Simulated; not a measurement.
**TiAl₅ and its competing phases**

Computed with an electronic-structure code, DFT PBE, scalar-relativistic, plane waves, PAW. Settings: cutoff 420 eV, Γ-centred meshes spaced at most about 0.3 Å⁻¹, and about 0.25 Å⁻¹ or finer for metals (2π included), Gaussian smearing. Cells run with spin keep no moment; the others have no spin polarisation.

The zero of energy is the elements' standard structures at the same level; no fitted shifts are applied.

All energies are static (0 K, no zero-point motion).

The competitors are the elements and 7 reference phases of this chemical system (from databases or known types: Ti2Al, Ti3Al, Ti3Al5, Ti5Al11, TiAl, TiAl2, TiAl3), relaxed at the same level; other known phases may be missing.

The candidate was reached from: TbCu5 type (F-43m).

```
Ti Al
1.0
     0.00000    3.67714    3.67714
     3.67714    0.00000    3.67714
     3.67714    3.67714    0.00000
Ti Al
1 5
Direct
  0.00000 0.00000 0.00000
  0.25000 0.25000 0.25000
  0.62510 0.62510 0.12471
  0.62510 0.12471 0.62510
  0.12471 0.62510 0.62510
  0.62510 0.62510 0.62510
```

The lowest competing mixture at this composition:

| phase | space group | source | share of atoms | ΔE_f (eV/atom) |
| --- | --- | --- | --- | --- |
| Al | - | element | 0.3333 | 0.000 |
| TiAl3 | I4/mmm (No. 139) | Materials Project | 0.6667 | -0.396 |

Question: What are the hull's energy here, the candidate's formation energy and its margin?

Answer: The hull lies at -0.264 eV/atom, the weighted sum of the last column. The candidate has -0.081 eV/atom, which is 183 meV/atom above it. The candidate matches no cell in the subsets of the Crystallography Open Database and the Materials Project at hand. It is metastable at best. Whether it is a true minimum wasn't tested by phonons.
